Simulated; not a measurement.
Given:

CoW:
```yaml
crystal:
  lattice:
    - [0.00000, 2.40994, 2.40994]
    - [2.40994, 0.00000, 2.40994]
    - [2.40994, 2.40994, 0.00000]
  atoms:
    - { symbol: Co, position: [0.00000, 0.00000, 0.00000] }
    - { symbol: W, position: [0.50000, 0.50000, 0.50000] }
```

This is the PBEsol-relaxed structure.

Q: All from the unnamed program at the PBEsol level (PAW), unless another level is named. Give the formation energy from the elements (no fitted shifts).

A: 0.85 eV/atom.

Q: And the density of states at the Fermi level?

A: 1.5 states/eV per atom (mean over ±0.08 eV).

Q: Give the gap with spin–orbit coupling.

A: none (metallic).

Space group Fm-3m (rock salt). The start of the workflow was typed in or built on a structure type; neither database checked (COD, Materials Project) lists it. Its standing as an ambient phase is unchecked. The PBEsol relaxation kept the symmetry of its start. At this level the phase is mechanically unstable. The workflow began spin-polarised and lost its moments. Its formation energy is positive at this level, so the cell may be metastable or incomplete. The references are the lowest solids computed at this level, not always the standard phases. Scalar-relativistic: spin–orbit coupling is off unless named, which matters more the heavier the elements.

Potentials: the earlier of the program's two PAW sets. The files were generated under PBE; for other functionals the program regenerates the frozen cores, and for LDA and PBEsol the local potential too.
